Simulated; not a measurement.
A run. Input:

Input:
```yaml
crystal:
  lattice:
    - [4.8644976905, 0.0, 0.0]
    - [0.0, 4.8644976905, 0.0]
    - [0.0, 0.0, 4.8644976905]
  atoms:
    - { symbol: Al, position: [0.8445605499, 0.8445605499, 0.8445605499] }
    - { symbol: Al, position: [0.6554394501, 0.1554394501, 0.3445605499] }
    - { symbol: Al, position: [0.3445605499, 0.6554394501, 0.1554394501] }
    - { symbol: Al, position: [0.1554394501, 0.3445605499, 0.6554394501] }
    - { symbol: Pd, position: [0.1478643288, 0.1478643288, 0.1478643288] }
    - { symbol: Pd, position: [0.3521356712, 0.8521356712, 0.6478643288] }
    - { symbol: Pd, position: [0.6478643288, 0.3521356712, 0.8521356712] }
    - { symbol: Pd, position: [0.8521356712, 0.6478643288, 0.3521356712] }
kpoints:
  mp_grid: { grid: [9, 9, 9] }
  band_path:
    path:
      - [[0.0, 0.0, 0.0], [0.0, 0.5, 0.0], [0.5, 0.5, 0.0], [0.0, 0.0, 0.0], [0.5, 0.5, 0.5], [0.0, 0.5, 0.0]]  # Γ-X-M-Γ-R-X
      - [[0.5, 0.5, 0.5], [0.5, 0.5, 0.0], [0.5, 0.0, 0.0]]  # R-M-X_1
    npoints: 16
hamiltonian:
  xc: r2scan
  pseudopotentials: { kind: paw }
scf:
  n_extra_bands: 16
  convergence: { dr2_threshold: 0.0000000001 }
  occupations: { method: gaussian, width: 0.1 }
checkpoint: { write: metal.run }
output:
  forces: true
  stress: true
  eigenvalues: true
  cutoff_correction: 700 eV
  dos:
    e_range: [-15.0, 12.0]
    de: 0.05
    nscf_kmesh: { grid: [13, 13, 13] }
    projected: { site_lists: { cell: [Al, Pd] } }
```

Output (shortened):

```
Pseudopotential: Al, paw, valence charge 3
Pseudopotential: Pd, paw, valence charge 18
Functional definition: r2SCAN
Crystal: 8 atoms, lattice volume = 115.110 Å³
Basis set: ecut = 500 eV, 2945 PW (Γ), exchange–correlation on 144×144×144 points (64 copies of the dense FFT grid, shifted against one another)
Bands: 58, of which v1, the nominal top of the filled ones, is band 42 counted from 1 (41 counted from 0)
Symmetry: 12 space group operations
Space group: P213 (ITA 198), of the structure as read, at distance tolerance 4.9e-5 Å
k-points: 45 of 729 (time reversal used)
SCF iter   1: F=—  HF=-30111.980123 eV  |F-HF|=—  |Δ(HF+E_count)|=         —  Δρ=1.18e-2  dr2=1.56e-1  dr2_τ=6.40e-2  ethr=1.77e-3  ⟨swp⟩=5.7  Hψ=10568  notcnv=0  defer=184
preconditioner: auto → Kerker (q_TF=auto, 2.589 Å⁻¹)
SCF iter   2: F=—  HF=-30112.072342 eV  |F-HF|=—  |Δ(HF+E_count)|=   9.22e-2  Δρ=5.92e-3  dr2=2.28e-2  dr2_τ=2.58e-3  ethr=1.86e-4  ⟨swp⟩=3.0  Hψ=4498  notcnv=0  defer=402
SCF iter   3: F=—  HF=-30112.066792 eV  |F-HF|=—  |Δ(HF+E_count)|=   5.55e-3  Δρ=2.28e-3  dr2=6.89e-3  dr2_τ=2.69e-4  ethr=2.71e-5  ⟨swp⟩=2.0  Hψ=3950  notcnv=0  defer=402
SCF iter   4: F=—  HF=-30112.065149 eV  |F-HF|=—  |Δ(HF+E_count)|=   1.64e-3  Δρ=5.27e-4  dr2=3.26e-4  dr2_τ=2.08e-5  ethr=8.20e-6  ⟨swp⟩=2.0  Hψ=3331  notcnv=0  defer=402
SCF iter   5: F=—  HF=-30112.065058 eV  |F-HF|=—  |Δ(HF+E_count)|=   9.12e-5  Δρ=1.51e-4  dr2=2.72e-5  dr2_τ=4.90e-7  ethr=3.88e-7  ⟨swp⟩=2.0  Hψ=2549  notcnv=0  defer=402
SCF iter   6: F=—  HF=-30112.065051 eV  |F-HF|=—  |Δ(HF+E_count)|=   7.32e-6  Δρ=3.38e-5  dr2=1.21e-6  dr2_τ=3.50e-8  ethr=3.23e-8  ⟨swp⟩=2.5  Hψ=3821  notcnv=0  defer=402
SCF iter   7: F=—  HF=-30112.065035 eV  |F-HF|=—  |Δ(HF+E_count)|=   1.55e-5  Δρ=5.75e-6  dr2=3.62e-8  dr2_τ=1.07e-9  ethr=1.44e-9  ⟨swp⟩=2.4  Hψ=3454  notcnv=0  defer=402
SCF iter   8: F=—  HF=-30112.065035 eV  |F-HF|=—  |Δ(HF+E_count)|=   3.70e-8  Δρ=1.91e-6  dr2=4.53e-9  dr2_τ=4.44e-11  ethr=4.31e-11  ⟨swp⟩=2.0  Hψ=3381  notcnv=0  defer=402
SCF iter  10: F=-30112.065035 eV  HF=-30112.065035 eV  |F-HF|=3.64e-12  |Δ(HF+E_count)|=  9.82e-11  Δρ=8.29e-8  dr2=5.41e-12  dr2_τ=1.61e-12  ethr=1.00e-12  ⟨swp⟩=11.2  Hψ=12665  notcnv=0
SCF 1 converged in 10 iterations: F = -30112.065035 eV  dr2 = 5.41e-12
NSCF: frozen V_eff on 114 k-points
NSCF: frozen V_eff on 119 k-points
SCF converged after 10 iterations
Free energy (F): -30112.065035 eV
Harris-Foulkes:  -30112.065035 eV  (|F-HF|=3.64e-12)
Internal energy: -30112.056080 eV  (E = F + TS)
E sigma→0 (E₀):  -30112.060558 eV
Entropy (-TS):   -0.008955 eV (-1.119 meV/atom)
Estimated correction to a cutoff of 700 eV: -0.023239 eV
Fermi energy:    14.990890 eV
--- Per-component energies (eV) ---
  E_band       = -910.709879
  E_kinetic    = 2161.559404
  E_local      = -10033.235537  (includes V_loc(G=0)·N_el)
  E_nonlocal   = 900.395706
  E_hartree    = 4227.558726
  E_xc         = -795.514787
  E_vxc        = -1070.208508  (∫ρ·V_xc dr)
  E_paw        = -16978.369845  (= ΣΔE_a)
  E_vpaw       = -1401.244299  (= ΣTr[D̂ρ^β])
  E_aug_tail   = 0.000434  (compensation charges beyond the density's cutoff)
  E_vtau       = 76.905382  (kinetic-family band-sum trace: ∫τ·v_τ [+ j·A + Jᵃ·Aᵃ] dr)
  E_ewald      = -9592.401403
  E_core_change = -2.048778  (= ΣΔE_core)
  E_smearing   = -0.008955  (= −TS)
  E_closure    = 0.000000  (closes the sum)
  Σ components = -30112.065035   (vs F -30112.065035, Δ=0.00e0)
  [band-id]    e_kinetic+e_local+e_nonlocal+2·e_hartree+e_vxc+e_vpaw+e_augmentation_tail+e_vtau = -910.709967   (vs E_band -910.709879, Δ=-8.80e-5)
--- Forces (eV/Å), atoms counted from 1 ---
  atom   1  Al     0.00010840     0.00010840     0.00010840
  atom   2  Al    -0.00010840    -0.00010840     0.00010840
  atom   3  Al     0.00010840    -0.00010840    -0.00010840
  atom   4  Al    -0.00010840     0.00010840    -0.00010840
  atom   5  Pd    -0.00045701    -0.00045701    -0.00045701
  atom   6  Pd     0.00045701     0.00045701    -0.00045701
  atom   7  Pd    -0.00045701     0.00045701     0.00045701
  atom   8  Pd     0.00045701    -0.00045701     0.00045701
  max |Σ_I F_I| component: 3.64e-17 eV/Å
--- Stress (GPa, compression-positive) ---
       -0.004594       0.000000       0.000000
        0.000000      -0.004594       0.000000
        0.000000       0.000000      -0.004594
  P = ⅓ Tr σ = -0.0046 GPa (-0.046 kbar)
--- Band table (eV; the first three rows and the last of 45) ---
  k-point 0: bands = ["-72.4754", "-72.4630", "-72.4630", "-72.4630", "-37.4339", "-37.4339", "-37.4339", "-37.3779", "-37.3713", "-37.3713", "-37.3713", "-37.3232", "-37.3232", "-37.3013", "-37.3013", "-37.3013", "4.3757", "8.4218", "8.4218", "8.4218", …
  k-point 1: bands = ["-72.4751", "-72.4643", "-72.4629", "-72.4621", "-37.4385", "-37.4345", "-37.4278", "-37.3793", "-37.3786", "-37.3727", "-37.3624", "-37.3227", "-37.3216", "-37.3028", "-37.3024", "-37.3005", "4.4645", "8.1254", "8.4293", "8.6345", …
  k-point 2: bands = ["-72.4743", "-72.4659", "-72.4627", "-72.4616", "-37.4414", "-37.4362", "-37.4206", "-37.3836", "-37.3835", "-37.3759", "-37.3524", "-37.3216", "-37.3176", "-37.3056", "-37.3049", "-37.3007", "4.7274", "7.6846", "8.4520", "8.7765", …
  k-point 44: bands = ["-72.4671", "-72.4669", "-72.4653", "-72.4651", "-37.4307", "-37.4299", "-37.4245", "-37.4234", "-37.3640", "-37.3624", "-37.3534", "-37.3517", "-37.3038", "-37.3031", "-37.2996", "-37.2989", "7.7075", "7.8743", "8.0540", "8.1490", …
```

Cost: around 3 core-minutes (rough) on shared cores.

Space group P2_13. The first step of the workflow began from a Materials Project structure, measured or hypothetical; the Crystallography Open Database copy checked does not list it. The cell is AlPd in the FeSi (B20) structure type. Its standing as an ambient phase is unchecked. The r²SCAN relaxation kept the symmetry of its start; its stability against distortions is not shown here. The run is not spin-polarised. Spin–orbit coupling is left out wherever it is not named.

Potentials: the later of the program's two PAW sets.

The program is a plane-wave DFT code.
